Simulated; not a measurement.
Be₂Fe: a first pass over candidate cells

Level of theory: DFT PBE, scalar-relativistic, plane waves, PAW. The screen uses 420 eV, coarse Γ-centred meshes (up to 0.6 Å⁻¹ on the start cell), Gaussian smearing of 0.2 eV, tolerances of 0.08 eV/Å and 0.8 GPa and 16 steps at most, with the symmetry of each start kept. Magnetic atoms start with parallel moments. Energies are free energies per atom, good to about 0.1 eV/atom between metallic cells, end volumes are rough, and groups of ends are read at 0.1 Å.

The candidates are structure types from databases with the species swapped and random cells on Wyckoff sites, with guessed sizes. Not shown: 5 further candidates, unfinished, in doubt or set aside.

| # | made from | sites | V start (Å³/atom) |
| --- | --- | --- | --- |
| 1 | random sites (P6/mmm) | Be 2c; Fe 1a | 8.7 |
| 2 | LaOs2 cell (Fd-3m) | Be 16c; Fe 8b | 8.2 |
| 3 | VS2 cell (P6_3/mmc) | Be 4f; Fe 2a | 11.5 |
| 4 | random sites (Cmmm) | Be 4e; Fe 2b | 8.8 |
| 5 | SiPt2 cell (I4/mmm) | Be 4d; Fe 2a | 8.4 |
| 6 | random sites (P-3m1) | Be 2d; Fe 1a | 8.6 |
| 7 | random sites (F-43m) | Be 16e; Fe 4b, 4c | 9.0 |
| 8 | Ca2Rh cell (Fm-3m) | Be 8c; Fe 4a | 11.4 |
| 9 | random sites (P6/mmm) | Be 2d; Fe 1b | 8.8 |
| 10 | random sites (I4_1/amd) | Be 8d; Fe 4a | 9.8 |
| 11 | random sites (P6/mmm) | Be 2c, 1a, 1b; Fe 2d | 8.5 |
| 12 | random sites (Pa-3) | Be 8c; Fe 4a | 8.8 |
| 13 | Te2W cell (P-6m2) | Be 2h; Fe 1a | 11.5 |
| 14 | ErB2 cell (P6/mmm) | Be 2d; Fe 1a | 7.6 |
| 15 | SmPt2 cell (Fd-3m) | Be 16d; Fe 8a | 8.1 |
| 16 | random sites (P4/mmm) | Be 1d, 1b; Fe 1c | 9.8 |
| 17 | random sites (F-43m) | Be 4a, 4d; Fe 4b | 10.5 |
| 18 | MoO2 cell (P4_2/mnm) | Be 4f; Fe 2a | 7.9 |
| 19 | Mn2Ge cell (P6_3/mmc) | Be 2a, 2d; Fe 2c | 7.4 |

**Question.** Which candidates end lowest after the short relaxation, and how do the others rank?

**Answer.** The lowest end has space group Fd-3m (No. 227) and 8.5 Å³/atom; candidates 2, 7, 10 and 15 all fall into it. The lowest start before relaxing, candidate 2, is one of them. 1 other end lies within 0.1 eV/atom of it, so the top isn't resolved yet.

| # | E start (eV/atom) | E end (eV/atom) | end group | V end (Å³/atom) | finished | same end as |
| --- | --- | --- | --- | --- | --- | --- |
| 7 | 1.28 | 0.00 | Fd-3m | 8.5 | yes | - |
| 10 | 0.12 | 0.00 | Fd-3m | 8.5 | yes | 7 |
| 2 | 0.01 | 0.00 | Fd-3m | 8.5 | yes | 7 |
| 15 | 0.01 | 0.00 | Fd-3m | 8.5 | yes | 7 |
| 6 | 0.61 | 0.10 | P6/mmm | 8.7 | yes | - |
| 14 | 1.09 | 0.10 | P6/mmm | 8.7 | yes | 6 |
| 19 | 0.26 | 0.16 | P6_3/mmc | 8.4 | yes | - |
| 13 | 6.89 | 0.54 | P-6m2 | 10.2 | stopped early | - |
| 3 | 3.93 | 0.60 | P6_3/mmc | 12.8 | yes | - |
| 17 | 0.61 | 0.60 | F-43m | 9.8 | yes | - |
| 11 | 0.78 | 0.66 | P6/mmm | 10.0 | yes | - |
| 9 | 1.79 | 0.67 | P6/mmm | 9.5 | yes | - |
| 1 | 1.57 | 0.67 | P6/mmm | 9.5 | yes | 9 |
| 5 | 1.15 | 0.71 | I4/mmm | 9.6 | stopped early | - |
| 18 | 2.38 | 0.76 | P4_2/mnm | 11.7 | yes | - |
| 8 | 0.87 | 0.87 | Fm-3m | 11.1 | yes | - |
| 12 | 1.41 | 0.88 | Fm-3m | 11.1 | yes | 8 |
| 16 | 1.02 | 0.99 | P4/mmm | 10.6 | yes | - |
| 4 | 3.69 | 1.01 | Cmmm | 12.0 | stopped early | - |

Energies count from the lowest end; groups are read at 0.1 Å. Cells stopped early, at the step cap or the time limit, are upper bounds. Ends are matched loosely, so a merged end can be a slightly distorted copy, and ends listed apart can be strained forms of one structure.

Other magnetic orders may lie lower. The runs shown took about 16 CPU minutes on Arm Neoverse V1, a shared host. Some types were kept out of the candidates beforehand, so the set may lack a known form.
